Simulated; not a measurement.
Ti6O:
```
CELL_PARAMETERS angstrom
      5.10367     0.00000     0.00000
     -2.55183     4.41990     0.00000
      0.00000     0.00000     9.44803
ATOMIC_POSITIONS crystal
  Ti 0.66830 0.66323 0.38098
  Ti 0.33170 0.33677 0.61902
  Ti 0.33677 0.00507 0.38098
  Ti 0.66323 0.99493 0.61902
  Ti 0.99493 0.33170 0.38098
  Ti 0.00507 0.66830 0.61902
  Ti 0.33677 0.33170 0.11902
  Ti 0.66323 0.66830 0.88098
  Ti 0.99493 0.66323 0.11902
  Ti 0.00507 0.33677 0.88098
  Ti 0.66830 0.00507 0.11902
  Ti 0.33170 0.99493 0.88098
  O  0.66667 0.33333 0.25000
  O  0.33333 0.66667 0.75000
```

Relaxed with r²SCAN. Special points in fractions of this cell's reciprocal vectors: Γ (0.000, 0.000, 0.000); M (0.500, 0.000, 0.000); K (0.333, 0.333, 0.000); A (0.000, 0.000, 0.500); L (0.500, 0.000, 0.500); H (0.333, 0.333, 0.500); H2 (0.333, 0.333, -0.500).

Problem. List the band energies nearest the Fermi level at these points for r²SCAN (plane waves, PAW).

Solution. In eV from the Fermi level; about four levels below and three above (degenerate sets whole), none deeper than 8.9 eV; points with the same levels are listed once.

| k | below | above |
|---|---|---|
| Γ | -0.40 -0.40 -0.15 -0.12 -0.12 | 0.52 0.53 0.53 |
| M | -0.66 -0.61 -0.53 -0.52 | 0.25 0.39 0.40 |
| K | -0.76 -0.76 -0.76 -0.71 -0.71 -0.48 | 0.38 0.38 0.53 |
| A | -0.11 -0.11 -0.11 -0.11 | 0.47 0.47 0.47 0.47 |
| L | -0.78 -0.78 -0.24 -0.24 | 0.27 0.27 0.67 0.67 |
| H | -0.60 -0.56 -0.56 -0.31 | 0.39 0.39 0.56 |

Space group P-31c. The first step of the workflow began from a Materials Project structure, measured or hypothetical; the Crystallography Open Database files this formula in space group No. 163, but the cells were not matched. Whether it is the stable phase at ambient conditions was not checked. The r²SCAN relaxation kept the symmetry of its start; its stability against distortions is not shown here. No spin polarisation was allowed. Without spin polarisation and U, an open-shell compound can come out a false metal.

Potentials: the earlier of the program's two PAW sets. The files were generated under PBE; for other functionals the program regenerates the frozen cores, and for LDA and PBEsol the local potential too.
